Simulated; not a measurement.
Method: DFT PBE, scalar-relativistic, plane waves, PAW. Settings: cutoff 420 eV, Γ-centred meshes spaced at most about 0.3 Å⁻¹, and about 0.25 Å⁻¹ or finer for metals (2π included), Gaussian smearing. Collinear spin in cells that started with moments and kept them past the coarse steps, no spin elsewhere.

Each of these unrelaxed guesses is relaxed in cell and atoms within its symmetry. A guess keeps its type if space group and coordination stay and the shape of the cell changes little (axis ratios within about 15 %, angles within 6°); the volume may change.

1. Al3GaO6

```cif
data_structure
_symmetry_space_group_name_H-M 'P1'
_symmetry_Int_Tables_number 1
_cell_length_a 3.3834
_cell_length_b 4.1250
_cell_length_c 8.5829
_cell_angle_alpha 90.000
_cell_angle_beta 90.000
_cell_angle_gamma 90.000
_cell_volume 119.79
loop_
_atom_site_label
_atom_site_type_symbol
_atom_site_symmetry_multiplicity
_atom_site_Wyckoff_symbol
_atom_site_fract_x
_atom_site_fract_y
_atom_site_fract_z
_atom_site_occupancy
Al1 Al 1 a 0.96930 0.71980 0.28620 1
Al2 Al 1 a 0.02180 0.55150 0.53800 1
Al3 Al 1 a 0.52270 0.40660 0.12740 1
Ga1 Ga 1 a 0.51450 0.79090 0.93480 1
O1 O 1 a 0.53440 0.79930 0.40990 1
O2 O 1 a 0.39110 0.72440 0.07000 1
O3 O 1 a 0.51750 0.22090 0.60130 1
O4 O 1 a 0.01210 0.75820 0.75070 1
O5 O 1 a 0.44020 0.21330 0.92150 1
O6 O 1 a 0.00780 0.17180 0.24850 1
```

2. SiGe3C4

```cif
data_structure
_symmetry_space_group_name_H-M 'P3m1'
_symmetry_Int_Tables_number 156
_cell_length_a 3.5232
_cell_length_b 3.5232
_cell_length_c 11.5637
_cell_angle_alpha 90.000
_cell_angle_beta 90.000
_cell_angle_gamma 120.000
_cell_volume 124.31
loop_
_atom_site_label
_atom_site_type_symbol
_atom_site_symmetry_multiplicity
_atom_site_Wyckoff_symbol
_atom_site_fract_x
_atom_site_fract_y
_atom_site_fract_z
_atom_site_occupancy
Si1 Si 1 a 0.00000 0.00000 0.75000 1
Ge1 Ge 1 c 0.66667 0.33333 0.00000 1
Ge2 Ge 1 c 0.66667 0.33333 0.50000 1
Ge3 Ge 1 a 0.00000 0.00000 0.25000 1
C1 C 1 c 0.66667 0.33333 0.19250 1
C2 C 1 c 0.66667 0.33333 0.69250 1
C3 C 1 a 0.00000 0.00000 0.44250 1
C4 C 1 a 0.00000 0.00000 0.94250 1
```

3. GdNbO4 (collinear spin from parallel moments)

```cif
data_structure
_symmetry_space_group_name_H-M 'P6mm'
_symmetry_Int_Tables_number 183
_cell_length_a 4.4079
_cell_length_b 4.4079
_cell_length_c 5.6696
_cell_angle_alpha 90.000
_cell_angle_beta 90.000
_cell_angle_gamma 120.000
_cell_volume 95.40
loop_
_atom_site_label
_atom_site_type_symbol
_atom_site_symmetry_multiplicity
_atom_site_Wyckoff_symbol
_atom_site_fract_x
_atom_site_fract_y
_atom_site_fract_z
_atom_site_occupancy
Gd1 Gd 1 a 0.00000 0.00000 0.49453 1
Nb1 Nb 1 a 0.00000 0.00000 0.94511 1
O1 O 3 c 0.50000 0.00000 0.38536 1
O2 O 1 a 0.00000 0.00000 0.20029 1
```

**Question.** Which guesses survive the relaxation?

**Answer.** Guess 2 keeps its type.

| guess | kept | start group | end group | V start (Å³/atom) | V end | b/a and c/a, end over start | nearest neighbours start | nearest neighbours end |
| --- | --- | --- | --- | --- | --- | --- | --- | --- |
| 1 | no | P1 | Pm | 12.0 | 13.2 | - | Al 1/2/6, Ga 1, O 1/2/3 | Al 4/5, Ga 5, O 3 |
| 2 | yes | P3m1 | P3m1 | 15.5 | 11.8 | 1.00, 1.00 | C 4, Ge 4, Si 4 | C 4, Ge 4, Si 4 |
| 3 | no | P6mm | P6mm | 15.9 | 21.1 | 1.00, 1.60 | Gd 1, Nb 1, O 1/8 | Gd 1, Nb 7, O 2/6 |

Neighbours count within 15 % of an atom's shortest distance; end groups are read at 0.02 Å (0.05 Å in metals).

No dispersion correction is applied, so the spacing and binding between layers, chains or molecules are poorly described (GdNbO4 P6mm). In such compounds of Gd a zero gap at this level may well be an artefact, since no Hubbard U is applied. A magnetic state wasn't ruled out in cells without spin, among them Al3GaO6 Pm. Another magnetic order may lie lower. Cells relaxed within their symmetry can be saddle points.

In counts of neighbours, a slash parts the counts of unlike sites.

Run times: 3 of the runs behind this (PBE cell relaxation; inputs of 6 to 10 atoms) took 29 s to 14 min of wall time each, on one thread of various AMD EPYC and Intel Xeon processors. Launch command: `dft run input.yaml --threads 1 --pin off --max-ram 2560MiB --backend cpu --events-out ev --progress --plain --runs-dir out`. The hosts were shared with other jobs. The program was a development build.
